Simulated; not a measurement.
## SbSe2 and its competing phases

Level of theory: DFT PBE, scalar-relativistic, plane waves, PAW. All cells share a 420 eV cutoff and Γ-centred k meshes spaced at most about 0.3 Å⁻¹ (about 0.25 or finer for metals, 2π included). No spin polarisation.

The zero of energy is the elements' standard structures at the same level; no fitted shifts are applied.

Temperature and zero-point effects are left out. Weakly bound directions are ill-defined at this level, which has no dispersion term (SbSe2 P-4m2, Sb2Se3 Pnma). Spin–orbit coupling, which can matter for Sb, is left out. In SbSe2 P-4m2 an odd number of electrons in the primitive cell allows no gap without spin; a larger cell or a magnetic state could open one. The reference form of Se is held partly by dispersion forces, which this level lacks.

The competitors are the elements and 2 reference phases of this chemical system (from databases or known types: Sb2Se3, SbSe), relaxed at the same level; other known phases may be missing.

The candidate was reached from: AgI2 type (P-4m2).

```xyz
3
Lattice="4.2491 0.0000 0.0000 0.0000 4.2491 0.0000 0.0000 0.0000 5.5699" Properties=species:S:1:pos:R:3 pbc="T T T"
Sb    0.0000    0.0000    2.7849
Se    2.1245    0.0000    4.3685
Se    0.0000    2.1245    1.2014
```

Task: Into what would it decompose?

Result: Its formation energy is 0.052 eV/atom. The lowest competing mixture at this composition is this:

```
 phase    space group             source  share of atoms  ΔE_f (eV/atom)
    Se              -            element          0.1667           0.000
Sb2Se3  Pnma (No. 62)  Materials Project          0.8333          -0.263
```

The mixture lies at -0.219 eV/atom, and the candidate lies 0.27 eV/atom above it. The candidate matches no cell in the subsets of the Crystallography Open Database and the Materials Project at hand. A phase this far over the hull is unlikely to be made.
